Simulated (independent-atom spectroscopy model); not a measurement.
Angle-resolved photoemission from 1.3 nm MoSe₂ on SiO₂

Simulated: angle-resolved photoelectron peak ratio of a uniform film on a substrate, with effective attenuation lengths from TPP-2M inelastic mean free paths (nominal band gaps) corrected for elastic scattering by the single-scattering albedo, Dirac-Hartree-Slater cross sections, magic-angle geometry in the dipole approximation. Angles are from the surface normal. Film MoSe₂ (6.27 g/cm³) on SiO₂ (2.2 g/cm³), photon energy 1486.7 eV, peaks Mo 3p3/2 (film) and O 1s (substrate).

Attenuation lengths: 1.71 nm for the film peak in the film, 1.53 nm for the substrate peak in the film and 2.59 nm in the substrate.

The ratio is R = R∞·[1 − exp(−d/(L_f cos θ))]/exp(−d/(L_s cos θ)), with L_f and L_s the first two lengths and R∞ = 0.4587 the ratio of the bulk signals, which holds the third.

```csv
emission angle (°),film/substrate ratio
0,0.571
10,0.584
20,0.628
30,0.715
40,0.875
45,1.00
50,1.19
55,1.48
```
